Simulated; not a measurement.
# TaN: computed property card

TaN (rock salt, Fm-3m), a = 4.376 Å, b = 4.376 Å, c = 4.376 Å, α = 90.00°, β = 90.00°, γ = 90.00°; the cell used has 2 atoms.

Space group Fm-3m (No. 225), rock salt; conventional cell a = 4.376 Å, b = 4.376 Å, c = 4.376 Å, α = 90.00°, β = 90.00°, γ = 90.00°.

Method: DFT-PBEsol with PAW potentials. The cell and atoms are relaxed at this level. Other levels are named where they apply.

### Cell and energy

```json
{
  "volume_per_atom": "10.47 Å³",
  "density": "15.46 g/cm³",
  "Formation energy from the elements (no fitted shifts)": "-1.04 eV/atom"
}
```

### Electronic structure

```json
{
  "electronic_character": "metallic (no gap)",
  "Density of states at the Fermi level": "0.38 states/eV per atom (mean over ±0.08 eV)",
  "Gap with spin–orbit coupling": "none (metallic)"
}
```

### Mechanics

```json
{
  "Bulk modulus (Birch–Murnaghan fit)": "356 GPa",
  "Pressure derivative B′": "4.4",
  "Elastic constants (relaxed ions, GPa)": "C11 = 790, C12 = 140, C44 = 67.8",
  "mechanical_stability": "stable (all eigenvalues of C positive)",
  "hill_bulk_and_shear_moduli": "357 and 135 GPa",
  "Young's modulus": "359 GPa",
  "Poisson's ratio": "0.33",
  "debye_temperature_from_the_elastic_constants": "451 K"
}
```

The cell was relaxed with PBEsol under the symmetry of its start. The run is not spin-polarised. As this level gives no gap, shear constants depend on the k-mesh and smearing (Fermi–Dirac, 0.1 eV here). The references are the lowest solids computed at this level, not always the standard phases (solids in place of the gases). Scalar-relativistic: spin–orbit coupling is off unless named, which matters more the heavier the elements.

Potentials: the later of the program's two PAW sets.
